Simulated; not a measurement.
CuI (zinc blende, F-43m) at seven volumes, plane-wave PAW PBEsol, shape and atoms relaxed at each. One row is withheld.

```tsv
V (Å³/atom)	P (GPa)	gap on the k-mesh (eV)
23.832	?	?
24.618	3.59	1.36
25.403	1.63	1.26
26.189	0.00	1.17
26.975	-1.35	1.09
27.760	-2.47	1.02
28.546	-3.40	0.95
```

### Question
Fit the shown pressures and predict the withheld one.

### Answer
P = (3/2)B₀(x^(7/2) − x^(5/2))[1 + (3/4)(B′ − 4)(x − 1)] with x = (V₀/V)^(2/3). Least squares on the six rows gives V₀ = 26.190 Å³/atom, B₀ = 49.4 GPa, B′ = 5.21. At V = 23.832, x = 1.0649 and P = 5.96 GPa. The run itself gave 5.95 GPa.

### Question
Do the same for the gap.

### Answer
A parabola in y = ln(V/V₀) gives E_g = 1.17 + (-2.8)y + (3)y² eV; at y = -0.0943 that is 1.47 eV. The run gave 1.46 eV.

The PBEsol relaxation kept the symmetry of its start. No spin polarisation was allowed. Scalar-relativistic: spin–orbit coupling is off unless named, which matters more the heavier the elements.

Potentials: the later of the program's two PAW sets.
